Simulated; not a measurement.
Two-dimensional NbGe$_{2}$N$_{4}$, first-principles data

NbGe$_{2}$N$_{4}$:
```xyz
7
Lattice="3.0520 0.0000 0.0000 -1.5260 2.6431 0.0000 0.0000 0.0000 41.0000" Properties=species:S:1:pos:R:3 pbc="T T F"
N      0.0000     1.7621    16.8508
Ge     1.5260     0.8810    17.4241
N      1.5260     0.8810    19.2789
Nb     0.0000     0.0000    20.5000
N      1.5260     0.8810    21.7211
Ge     1.5260     0.8810    23.5759
N      0.0000     1.7621    24.1492
```
The run is spin-polarised; directions of the spins, atom by atom: 0 0 0 ↑ 0 0 0.
The layer is periodic in x and y and isolated along z.

Method: DFT-r²SCAN+D4 with PAW potentials. Lattice and atoms are relaxed at this level; other levels are named.

### Structure

| Property | Result |
|---|---|
| In-plane lattice | a = 3.052 Å |
| Distance between the outermost nuclei | 7.30 Å |

### Electronic structure

| Property | Result |
|---|---|
| Electronic character | metallic |
| Work function | 5.40 eV |

### Magnetism

| Item | Result |
|---|---|
| Magnetic order | ferromagnetic |
| Net moment | 0.13 μB per atom |

### Charges

| Quantity | Result |
|---|---|
| Bader charges | N -1.59 to -1.57, Ge +2.11, Nb +2.09 e |

Space group P-6m2 (MA2Z4 (prismatic core, outer Z over the empty site)-type). The layer was typed in or built on a layer type; whether it exists free-standing was not checked. Symmetry was held in the r²SCAN+D4 relaxation; whether a distortion lowers the energy is not shown. Magnetic state: ferromagnetic, the only order run, not a proven ground state. The cell computed holds one magnetic atom, so no antiferromagnetic order was within reach. Other orbital occupations within this spin state were not tried. No Hubbard U is applied.

Potentials: the later of the program's two PAW sets.
